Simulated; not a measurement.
**Which starts lead to the lowest CdIn2O2 cell?**

All numbers below come from DFT PBE, scalar-relativistic, plane waves, PAW. Each cell gets a short relaxation within its symmetry: 420 eV, a coarse mesh through Γ, smearing of 0.15 eV, at most 16 steps to 0.08 eV/Å and 0.8 GPa. No spin polarisation. Energies are free energies per atom, good to about 0.1 eV/atom between metallic cells, end volumes are rough, and groups of ends are read at 0.1 Å.

The candidates are structure types from databases with the species swapped, cells proposed by chemical analogy and random cells on Wyckoff sites, with guessed sizes.

```csv
#,made from,sites,V start (Å³/atom)
1,EuFe2As2 cell (Fmmm),Cd 4a; In 8f; O 8i,17.0
2,random sites (P6mm),"Cd 1a; In 2b; O 1a, 1a",19.5
3,EuIn2P2 cell (P6_3/mmc),Cd 2a; In 4f; O 4f,19.5
4,proposed by analogy (Ibam),Cd 4a; In 8j; O 8j,17.7
5,proposed by analogy (I4/mmm),Cd 2a; In 4e; O 4e,17.7
6,SrSn2As2 cell (R-3m),Cd 3a; In 6c; O 6c,19.4
7,Li2BiO2 cell (Immm),Cd 2a; In 4i; O 4j,17.3
8,proposed by analogy (P-3m1),Cd 1a; In 2c; O 2d,17.6
9,random sites (Pmmn),Cd 2b; In 4c; O 4f,22.8
10,random sites (Pmna),Cd 2b; In 4f; O 4g,18.5
11,random sites (Cmmm),Cd 2c; In 4k; O 4j,18.8
12,random sites (P6/mmm),Cd 1b; In 2e; O 2d,17.8
13,EuCu2Sn2 cell (C2/m),Cd 2a; In 4i; O 4i,17.9
14,Ba2BiSb2 cell (Immm),Cd 2a; In 4h; O 4j,20.6
15,proposed by analogy (Immm),Cd 2b; In 4j; O 4i,17.7
16,random sites (Cmm2),"Cd 2b; In 2b, 2a; O 2a, 2a",18.1
17,random sites (Fmm2),Cd 4a; In 8b; O 8d,22.3
18,random sites (P4/mmm),Cd 1d; In 2h; O 2e,18.9
19,Bi2SeO2 cell (I4/mmm),Cd 2a; In 4e; O 4c,15.9
20,MgAl2C2 cell (P-3m1),Cd 1a; In 2d; O 2d,15.1
21,Nb2CrB2 cell (P4/mbm),Cd 2a; In 4h; O 4g,18.1
22,random sites (Pmma),Cd 2f; In 4g; O 4i,19.6
23,random sites (R3m),"Cd 3a; In 3a, 3a; O 3a, 3a",18.7
24,proposed by analogy (P-3m1),Cd 1a; In 2d; O 2d,17.6
25,random sites (Immm),Cd 2a; In 4h; O 4f,21.8
26,Gd2Co2I cell (P6_3/mmc),Cd 2c; In 4f; O 4e,18.4
```

Task: Which candidates end lowest after the short relaxation, and how do the others rank?

Result: The lowest end has space group P-3m1 (No. 164) and 18.2 Å³/atom; only candidate 20 reaches it. The lowest start before relaxing, candidate 8, ends close behind. 7 other ends lie within 0.1 eV/atom of it, so the top isn't resolved yet.

```tsv
#	E start (eV/atom)	E end (eV/atom)	end group	V end (Å³/atom)	finished	same end as
20	0.84	0.00	P-3m1	18.2	yes	-
13	0.48	0.05	Immm	17.0	yes	-
3	0.33	0.05	P6_3/mmc	21.3	stopped early	-
8	0.18	0.05	P-3m1	21.8	yes	-
4	0.24	0.07	Ibam	20.1	yes	-
7	0.86	0.07	Immm	17.5	yes	13
24	0.28	0.07	P-3m1	17.9	yes	-
6	0.31	0.08	R-3m	18.1	yes	-
26	2.70	0.10	P6_3/mmc	18.8	stopped early	-
15	0.73	0.15	Immm	16.2	stopped early	-
10	1.74	0.16	Cmmm	16.9	stopped early	-
5	0.38	0.17	I4/mmm	16.6	yes	-
21	0.78	0.22	P4/mbm	18.9	yes	-
19	1.11	0.22	I4/mmm	19.9	yes	-
23	4.97	0.32	R3m	19.2	stopped early	-
17	1.54	0.38	Fmm2	19.2	yes	-
11	2.78	0.39	Cmmm	27.0	yes	-
14	1.07	0.40	Immm	16.7	stopped early	-
9	1.06	0.41	Pmmn	20.4	stopped early	-
25	1.48	0.43	Immm	22.5	yes	-
1	0.86	0.45	I4/mmm	23.2	yes	-
2	3.32	0.73	P6/mmm	26.1	yes	-
22	1.48	0.82	Pmma	23.5	yes	-
16	3.86	0.88	Cmm2	19.6	stopped early	-
12	1.95	1.14	P6/mmm	24.2	yes	-
18	2.72	1.21	P4/mmm	29.7	yes	-
```

Energies count from the lowest end; groups are read at 0.1 Å. Cells stopped early, at the step cap or the time limit, are upper bounds. Ends are matched loosely, so a merged end can be a slightly distorted copy, and ends listed apart can be strained forms of one structure.

Weakly bound directions are ill-defined at this level, which has no dispersion term (P-3m1 at 21.8 Å³/atom), and this can change margins and order among such cells. The runs shown took about 25 CPU minutes on Arm Neoverse V2, a shared host. Some candidate types were left out of the draw beforehand, so a known form may be missing.
